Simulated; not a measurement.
Cu3Sn:
```xyz
8
Lattice="4.2503 0.0000 0.0000 0.0000 5.4444 0.0000 0.0000 0.0000 4.7769" Properties=species:S:1:pos:R:3 pbc="T T T"
Cu     2.1252     0.0000     1.4209
Cu     0.0000     2.7222     3.3560
Cu     0.0000     4.1011     0.7381
Cu     0.0000     1.3432     0.7381
Cu     2.1252     4.0654     4.0389
Cu     2.1252     1.3789     4.0389
Sn     2.1252     2.7222     1.6465
Sn     0.0000     0.0000     3.1305
```

Relaxed with PBEsol. Special points in fractions of this cell's reciprocal vectors: Γ (0.000, 0.000, 0.000); X (0.500, 0.000, 0.000); S (0.500, 0.500, 0.000); Y (0.000, 0.500, 0.000); Z (0.000, 0.000, 0.500); U (0.500, 0.000, 0.500); R (0.500, 0.500, 0.500); T (0.000, 0.500, 0.500).

### Question
List the band energies nearest the Fermi level at these points for PBEsol in a plane-wave PAW code.

### Answer
In eV from the Fermi level; about four levels below and three above (degenerate sets whole), none deeper than 8.9 eV; points with the same levels are listed once.

```csv
k,below,above
Γ,-2.16 -1.98 -1.67 -1.17,0.90 1.59 2.09
X,-1.41 -1.41 -1.21 -1.21,1.20 1.20 4.51 4.51
S,-2.25 -2.25 -0.17 -0.17,0.43 0.43 1.52 1.52
Y,-0.68 -0.68 -0.12 -0.12,1.37 1.37 2.64 2.64
Z,-1.91 -1.65 -1.46 -0.80,0.21 0.45 1.25
U,-1.86 -1.86 -1.63 -1.63,0.96 0.96 2.00 2.00
R,-2.22 -2.22 -2.01 -2.01,5.25 5.25 5.63 5.63
T,-2.42 -2.42 -2.34 -2.34,1.42 1.42 1.53 1.53
```

Space group Pmmn. The workflow started from a Materials Project entry (that database holds measured and hypothetical structures alike); the Crystallography Open Database files this formula in space group No. 59, but the cells were not matched. Its standing as an ambient phase is unchecked. The cell was relaxed with PBEsol under the symmetry of its start; its stability against distortions is not shown here. No spin polarisation was allowed. Spin–orbit coupling is left out wherever it is not named.

Potentials: the earlier of the program's two PAW sets. The files were generated under PBE; for other functionals the program regenerates the frozen cores, and for LDA and PBEsol the local potential too.
